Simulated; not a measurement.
# How far is this Ti₂C from the hull?

Method: DFT PBE, scalar-relativistic, plane waves, PAW. All cells share a 420 eV cutoff and Γ-centred k meshes spaced at most about 0.3 Å⁻¹ (about 0.25 or finer for metals, 2π included). No spin polarisation.

The zero of energy is the elements' standard structures at the same level; no fitted shifts are applied.

These are static total energies at zero pressure. The reference form of C is held partly by dispersion forces, which this level lacks.

The competitors are the elements and 4 reference phases of this chemical system (from databases or known types: Ti2C, Ti3C2, Ti8C5, TiC), relaxed at the same level; other known phases may be missing.

The candidate was reached from: random cell.

```
Ti C
1.0
     3.62073    0.00000    0.00000
     0.00000    3.62073    0.00000
     0.00000    0.00000    2.84991
Ti C
2 1
Direct
  0.50000 0.00000 0.00000
  0.00000 0.50000 0.00000
  0.50000 0.50000 0.50000
```

Question: Is it stable, and against what?

Answer: Not the lowest form: another structure of the same formula lies lower. Its formation energy is -0.143 eV/atom. The lowest competing phase at this composition is this:

```json
{"phase": "Ti2C", "space group": "Fd-3m (No. 227)", "source": "Materials Project", "share of atoms": "1.0000", "ΔE_f (eV/atom)": "-0.664"}
```

The candidate lies 0.52 eV/atom above this phase. The candidate matches no cell in the subsets of the Crystallography Open Database and the Materials Project at hand. The margin is far too high for a likely synthesis.
